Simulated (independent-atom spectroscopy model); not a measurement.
Model calculation of the angle-resolved photoelectron peak ratio of a uniform film on a substrate, with effective attenuation lengths from TPP-2M inelastic mean free paths (nominal band gaps) corrected for elastic scattering by the single-scattering albedo, Dirac-Hartree-Slater cross sections, magic-angle geometry in the dipole approximation. Angles are from the surface normal. Film Hf (11.93 g/cm³) on SiC (3.21 g/cm³), photon energy 5414.7 eV, peaks Hf 3d5/2 (film) and Si 1s (substrate).

Attenuation lengths: 4.88 nm for the film peak in the film, 4.67 nm for the substrate peak in the film and 5.94 nm in the substrate.

Task: The model is R = R∞·[1 − exp(−d/(L_f cos θ))]/exp(−d/(L_s cos θ)), with L_f and L_s the lengths of the film and substrate peaks in the film, and R∞ = 2.210 the ratio of the two bulk signals. How thick is the film?

```
emission angle (°)  film/substrate ratio
                 0                  41.7
                10                  43.8
                20                  51.0
                30                  67.7
                40                   108
                45                   150
                50                   231
```

Result: d = 14 nm. At normal emission 1 − exp(−d/L_f) = 0.943 and exp(−d/L_s) = 0.0500, which gives R ≈ 41.7.
